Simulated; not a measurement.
## SrMg: distorted cells

Theory: DFT PBEsol, scalar-relativistic, plane waves, PAW.

Cutoff 420 eV; k points 10×10×10 on the computed 2-atom cell (Γ-centred); Gaussian smearing, width 0.10 eV; no spin polarisation.

Reference cell:

```
CELL_PARAMETERS angstrom
0.00000 3.49951 3.49951
3.49951 0.00000 3.49951
3.49951 3.49951 0.00000
ATOMIC_POSITIONS crystal
Sr 0.50000 0.50000 0.50000
Mg 0.00000 0.00000 0.00000
```

Each variant moves atoms of this cell by the vectors given, if any (Å), and then applies a symmetric strain (tensor components, Cartesian axes). The reference cell isn't relaxed at this level. Energies are per atom at zero smearing, counted from the lowest variant. Pressure is positive in compression.

1. strain (xx yy zz yz xz xy, %) 4.76 4.76 4.76 0.00 0.00 0.00
2. strain (xx yy zz yz xz xy, %) 2.00 3.42 1.85 0.85 0.27 -0.73; moves: Sr1 (0.008, 0.035, -0.093); Mg2 (-0.008, -0.035, 0.093)
3. strain (xx yy zz yz xz xy, %) 3.57 3.57 3.57 0.00 0.00 0.00
4. strain (xx yy zz yz xz xy, %) 4.94 4.94 4.94 0.00 0.00 0.00
5. no strain; moves: Mg2 (0.207, -0.071, 0.053)
6. strain (xx yy zz yz xz xy, %) 1.42 1.42 1.42 0.00 0.00 0.00
7. strain (xx yy zz yz xz xy, %) -1.93 -1.93 -1.93 0.00 0.00 0.00

| variant | ΔE (meV/atom) | P (GPa) | largest force (eV/Å) | space group |
| --- | --- | --- | --- | --- |
| 1 | 56.3 | -2.02 | 0.00 | Fm-3m |
| 2 | 38.0 | -1.30 | 0.33 | P1 |
| 3 | 36.8 | -1.74 | 0.00 | Fm-3m |
| 4 | 59.6 | -2.06 | 0.00 | Fm-3m |
| 5 | 24.6 | -0.38 | 0.42 | P1 |
| 6 | 10.8 | -1.09 | 0.00 | Fm-3m |
| 7 | 0.0 | 0.39 | 0.00 | Fm-3m |

Run times: 7 timed runs behind this (PBEsol single point; inputs of 2 atoms) needed 7.2 s to 1.8 min of wall time each (median 8.8 s), on one thread (processor not recorded). Launch command: `dft run input.yaml --threads 1 --pin off --max-ram 1331MiB --backend cpu --events-out ev --progress --plain --runs-dir out`. The program was a development build.
